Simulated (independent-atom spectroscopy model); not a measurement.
X-ray reflectivity of Co / Au / SiC / Si / SiO₂

Calculated: specular X-ray reflectivity by Parratt recursion with Névot-Croce roughness and Henke factors; no beam divergence or background; θ is the grazing angle of incidence, not 2θ. Photon energy 8047.8 eV; layers from the top.

```csv
layer,density (g/cm³),thickness (nm),roughness of its top (nm)
Co,7.79,37.4,0.99
Au,16.82,1.85,0.29
SiC,2.8,3.09,0.58
Si,2.21,4.59,0.28
SiO₂,2.2,substrate,0.37
```

| θ (°) | log₁₀ R |
| --- | --- |
| 0.07 | -0.03 |
| 0.09 | -0.03 |
| 0.11 | -0.04 |
| 0.13 | -0.05 |
| 0.15 | -0.06 |
| 0.17 | -0.07 |
| 0.19 | -0.08 |
| 0.21 | -0.09 |
| 0.23 | -0.10 |
| 0.25 | -0.12 |
| 0.27 | -0.14 |
| 0.29 | -0.16 |
| 0.31 | -0.20 |
| 0.33 | -0.25 |
| 0.35 | -0.33 |
| 0.37 | -0.48 |
| 0.39 | -0.67 |
| 0.41 | -0.88 |
| 0.43 | -1.15 |
| 0.45 | -1.12 |
| 0.47 | -1.28 |
| 0.49 | -1.78 |
| 0.51 | -1.60 |
| 0.53 | -1.43 |
| 0.55 | -1.69 |
| 0.57 | -2.57 |
| 0.59 | -2.07 |
| 0.61 | -1.70 |
| 0.63 | -1.80 |
| 0.65 | -2.43 |
| 0.67 | -3.28 |
| 0.69 | -2.12 |
| 0.71 | -1.92 |
| 0.73 | -2.11 |
| 0.75 | -2.85 |
| 0.77 | -3.10 |
| 0.79 | -2.31 |
| 0.81 | -2.14 |
| 0.83 | -2.31 |
| 0.85 | -2.86 |
| 0.87 | -3.13 |
| 0.89 | -2.54 |
| 0.91 | -2.35 |
| 0.93 | -2.44 |
| 0.95 | -2.81 |
| 0.97 | -3.15 |
| 0.99 | -2.79 |
| 1.01 | -2.55 |
| 1.03 | -2.57 |
| 1.05 | -2.80 |

The reflectivity stays below one half from 0.35° on. Away from its ends the grid shows 7 minima deeper than 0.02 in log₁₀ R, and log₁₀ R is -2.8 at 1.05°.
